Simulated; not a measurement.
TeW (CsCl type), relaxed and computed with several functionals (plane waves, PAW).

| functional | a (Å) | ΔH_f (eV/atom) | B₀ by P(V) fit (GPa) |
|---|---|---|---|
| PBE | 3.339 | 0.79 | 174 |
| PBEsol | 3.301 | 0.68 | 192 |
| r²SCAN | 3.319 | 0.88 | 185 |

Constructed cells (a structure type filled with these elements, in neither database checked): TeW, CsCl type. All cells were relaxed under the symmetry of their starts (and spin orders); stability against distortions was not tested throughout. Named crystals with no word on spin ran without spin polarisation. Scalar-relativistic: spin–orbit coupling is off unless named, which matters more the heavier the elements.

Potentials: the earlier of the program's two PAW sets. The files were generated under PBE; for other functionals the program regenerates the frozen cores, and for LDA and PBEsol the local potential too.

The program is a plane-wave DFT code.

Formation energies count from the lowest solids of the elements computed at the same level, not from gases.
